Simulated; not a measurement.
# LiNbO₂, first-principles data

LiNbO2:
```xyz
8
Lattice="2.8921 0.0000 0.0000 -1.4460 2.5046 0.0000 0.0000 0.0000 10.3926" Properties=species:S:1:pos:R:3 pbc="T T T"
Li     0.0000     0.0000     0.0000
Li     0.0000     0.0000     5.1963
Nb     0.0000     1.6697     7.7945
Nb     1.4460     0.8349     2.5982
O      0.0000     1.6697     1.2823
O      1.4460     0.8349     9.1104
O      1.4460     0.8349     6.4786
O      0.0000     1.6697     3.9141
```

Space group P6_3/mmc (No. 194); conventional cell a = 2.8921 Å, b = 2.8921 Å, c = 10.3926 Å, α = 90.00°, β = 90.00°, γ = 120.00°.

Method: plane-wave PAW PBEsol. Geometry: relaxed at this level of theory. Other levels are named where they apply.

Cell and energy:

| Property | Result |
|---|---|
| Volume per atom | 9.41 Å³ |
| Density | 5.82 g/cm³ |
| Formation energy from the elements (no fitted shifts) | -2.46 eV/atom |

Electronic structure:

| Property | Result |
|---|---|
| Band gap | 1.66 eV (direct) |
| Valence-band maximum | at Γ |
| Conduction-band minimum | at Γ |
| Electron effective mass, band 1 of 2 at the edge | 2.9 along x, 6.3 along z (mₑ) |
| Electron effective mass, band 2 of 2 at the edge | 0.77 along x, 6.3 along z (mₑ) |
| Electron effective mass with spin–orbit coupling | 1.1, 1.1, 6.3 mₑ (principal values) |
| Hole effective mass | 0.48, 0.48, 2.0 mₑ (principal values) |
| Hole effective mass with spin–orbit coupling | 0.48, 0.48, 2.0 mₑ (principal values) |
| HSE06 gap on the PBEsol cell | 2.44 eV |
| Gap with spin–orbit coupling | 1.61 eV |

Mechanics:

| Property | Value |
|---|---|
| Bulk modulus (Birch–Murnaghan fit) | 155 GPa |
| Pressure derivative B′ | 4.5 |
| Elastic constants (relaxed ions, GPa) | C11 = 444, C12 = 120, C13 = 43.5, C33 = 253, C44 = 62.2 |
| Mechanical stability | stable (all eigenvalues of C positive) |
| Hill bulk and shear moduli | 164 and 108 GPa |
| Young's modulus | 266 GPa |
| Poisson's ratio | 0.23 |
| Debye temperature from the elastic constants | 673 K |

Dielectric response:

| Property | Result |
|---|---|
| Electronic dielectric constant ε∞ (DFPT) | 10.9 (xx = yy), 3.86 (zz) |
| Static dielectric constant ε0 (ions relaxed, cell fixed) | 17.7 (xx = yy), 9.15 (zz) |
| Born charges (a third of the trace) | Li +1.32, Nb +2.15, O -1.74 e |

Phonons:

| Quantity | Result |
|---|---|
| Highest zone-centre frequency (without LO–TO term) | 704 cm^-1 |
| Zone-centre stability | no imaginary mode at Γ |
| Dynamical stability on the path | stable (no imaginary branch) |
| Zero-point energy | 72.2 meV/atom |
| Vibrational entropy at 300 K | 14.7 J/(K·mol of atoms) |

The first step of the workflow began from a Materials Project structure, measured or hypothetical; the Crystallography Open Database files this formula in space group No. 194, but the cells were not matched. Whether it is the stable phase at ambient conditions was not checked. The cell was relaxed with PBEsol under the symmetry of its start. No spin polarisation was allowed. The references are the lowest solids computed at this level, not always the standard phases (solids in place of the gases). Scalar-relativistic: spin–orbit coupling is off unless named, which matters more the heavier the elements.

Potentials: the later of the program's two PAW sets.
